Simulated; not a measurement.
LaN:
```
CELL_PARAMETERS angstrom
      0.00000     2.77329     2.77329
      2.77329     0.00000     2.77329
      2.77329     2.77329     0.00000
ATOMIC_POSITIONS crystal
  N  0.25000 0.25000 0.25000
  La 0.00000 0.00000 0.00000
```

Tensor components refer to the Cartesian frame of this cell.

Q: Give the high-frequency dielectric tensor and the Born effective charge tensors of the independent atoms from DFPT, DFT-PBEsol with PAW potentials.

A: 
ε∞:
```
8.46  0.00  0.00
0.00  8.46  0.00
0.00  0.00  8.46
```
Z* of atom 1 (N), rows: field, columns: displacement, in e:
```
-3.68   0.00   0.00
 0.00  -3.68   0.00
 0.00   0.00  -3.68
```
Z* of atom 2 (La), rows: field, columns: displacement, in e:
```
3.68  0.00  0.00
0.00  3.68  0.00
0.00  0.00  3.68
```

Space group F-43m (zinc blende). The start of the workflow was typed in or built on a structure type; neither database checked (COD, Materials Project) lists it. COD files the formula under space group No. 225. Its standing as an ambient phase is unchecked. The PBEsol relaxation kept the symmetry of its start; whether a distortion lowers the energy is not shown. Spin–orbit coupling is left out wherever it is not named.

Potentials: the earlier of the program's two PAW sets. The files were generated under PBE; for other functionals the program regenerates the frozen cores, and for LDA and PBEsol the local potential too.
